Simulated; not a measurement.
**Stress against strain in MgS**

```yaml
crystal:
  lattice:
    - [0.00000, 2.60165, 2.60165]
    - [2.60165, 0.00000, 2.60165]
    - [2.60165, 2.60165, 0.00000]
  atoms:
    - { symbol: Mg, position: [0.00000, 0.00000, 0.00000] }
    - { symbol: S, position: [0.50000, 0.50000, 0.50000] }
```

Atoms are numbered in the order listed.

Conventional cell: a = 5.203 Å, b = 5.203 Å, c = 5.203 Å, α = 90.00°, β = 90.00°, γ = 90.00°. Mg (atom 1) is surrounded by 6 S at 2.60 Å. Around S (atom 2) lie 6 Mg at 2.60 Å.

The geometry is COD entry 9008672, unchecked; take it as a test cell.

Computed with DFT, LDA, all-electron LAPW, scalar-relativistic.

The runs use a Γ-centred 8×8×8 k mesh, Fermi–Dirac smearing of 0.01 eV, basis error target 0.25 meV/atom, no spin polarisation.

The strain is applied along the Cartesian axes of the cell as listed (the other components stay zero). Fractional coordinates are held (clamped ions).

σ is the change of stress from the unstrained cell, whose pressure is -3.25 GPa (positive in compression); in σ tension is positive, so slopes are stress–strain coefficients at that pressure.

Only quantities that a quadratic follows smoothly over the whole series are listed; rougher ones are left out.

```tsv
εzz	σzz (GPa)	σxx (GPa)
-0.0300	-4.83	-1.22
-0.0200	-3.02	-0.79
-0.0100	-1.42	-0.39
0.0000	0.00	0.00
0.0100	1.25	0.37
0.0300	3.30	1.06
```

Problem. Fit the series and read off the stiffness at zero strain.

Solution. Least-squares fits y = p0 + p1 x + p2 x² to the rows give σzz (GPa): p1 = 135, p2 = -850; σxx (GPa): p1 = 38, p2 = -88. So C11 = 135 GPa and C12 = 38 GPa, which gives B = (C11 + 2 C12)/3 = 70 GPa.

Problem. One run, at εzz = 0.0200, is withheld. Predict its row.

Solution. The fits give 2.37, 0.72; the run gave 2.34, 0.72.

Time and hardware: 7 timed runs behind this (inputs of 2 atoms) took 7.8 to 9.1 s of wall time each (median 9 s), on one thread of Arm Neoverse V1 or Arm Neoverse V2. Launch command: `dft run input.yaml --threads 1 --pin off --max-ram 3072MiB --backend cpu --events-out ev --progress --plain --runs-dir out`. The hosts were shared, and the program was a development build.
